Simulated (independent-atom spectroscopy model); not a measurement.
## X-ray reflectivity of Be / Si

Model calculation of the specular X-ray reflectivity by Parratt recursion with Névot-Croce roughness and Henke factors; no beam divergence or background; θ is the grazing angle of incidence, not 2θ. Photon energy 8047.8 eV; layers from the top.

| layer | density (g/cm³) | thickness (nm) | roughness of its top (nm) |
| --- | --- | --- | --- |
| Be | 1.7 | 1.65 | 0.36 |
| Si | 2.33 | substrate | 0.55 |

(θ (°), log₁₀ R): (0.100, -0.01), (0.150, -0.01), (0.200, -0.04), (0.250, -0.86), (0.300, -1.44), (0.350, -1.83), (0.400, -2.15), (0.450, -2.42), (0.500, -2.66), (0.550, -2.88), (0.600, -3.09), (0.650, -3.29), (0.700, -3.47), (0.750, -3.65), (0.800, -3.83), (0.850, -4.00), (0.900, -4.17), (0.950, -4.34), (1.000, -4.50), (1.050, -4.66), (1.100, -4.81), (1.150, -4.96), (1.200, -5.09), (1.250, -5.21), (1.300, -5.31), (1.350, -5.39), (1.400, -5.46), (1.450, -5.51), (1.500, -5.54), (1.550, -5.58), (1.600, -5.60), (1.650, -5.63), (1.700, -5.65), (1.750, -5.68), (1.800, -5.71), (1.850, -5.74), (1.900, -5.77), (1.950, -5.80), (2.000, -5.84), (2.050, -5.88), (2.100, -5.93), (2.150, -5.97), (2.200, -6.02), (2.250, -6.07), (2.300, -6.13), (2.350, -6.18), (2.400, -6.24), (2.450, -6.30), (2.500, -6.36), (2.550, -6.42)

The reflectivity stays below one half from 0.25° on. Away from its ends the grid shows no minima deeper than 0.02 in log₁₀ R, and log₁₀ R is -6.4 at 2.55°.
